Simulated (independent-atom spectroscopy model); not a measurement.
## X-ray reflectivity of SiC / Be / VO₂ / InP

Calculated: specular X-ray reflectivity by Parratt recursion with Névot-Croce roughness and Henke factors; no beam divergence or background; θ is the grazing angle of incidence, not 2θ. Photon energy 8047.8 eV; layers from the top.

| layer | density (g/cm³) | thickness (nm) | roughness of its top (nm) |
| --- | --- | --- | --- |
| SiC | 2.78 | 14.1 | 0.81 |
| Be | 1.82 | 8.91 | 0.49 |
| VO₂ | 4.28 | 10.9 | 0.27 |
| InP | 4.81 | substrate | 0.21 |

(θ (°), log₁₀ R): (0.080, -0.01), (0.110, -0.01), (0.140, -0.01), (0.170, -0.01), (0.200, -0.02), (0.230, -0.07), (0.260, -0.33), (0.290, -0.14), (0.320, -0.58), (0.350, -1.46), (0.380, -2.43), (0.410, -1.73), (0.440, -1.58), (0.470, -1.75), (0.500, -2.29), (0.530, -3.76), (0.560, -2.62), (0.590, -2.31), (0.620, -2.36), (0.650, -2.67), (0.680, -3.35), (0.710, -3.74), (0.740, -3.03), (0.770, -2.74), (0.800, -2.68), (0.830, -2.81), (0.860, -3.17), (0.890, -3.95), (0.920, -4.18), (0.950, -3.64), (0.980, -3.56), (1.010, -3.77), (1.040, -4.37), (1.070, -5.91), (1.100, -4.26), (1.130, -3.82), (1.160, -3.66), (1.190, -3.68), (1.220, -3.85), (1.250, -4.13), (1.280, -4.25), (1.310, -4.10), (1.340, -4.02), (1.370, -4.09), (1.400, -4.34), (1.430, -4.82), (1.460, -5.58), (1.490, -5.28), (1.520, -4.85), (1.550, -4.70)

The reflectivity stays below one half from 0.32° on. Away from its ends the grid shows 8 minima deeper than 0.02 in log₁₀ R, and log₁₀ R is -4.7 at 1.55°.
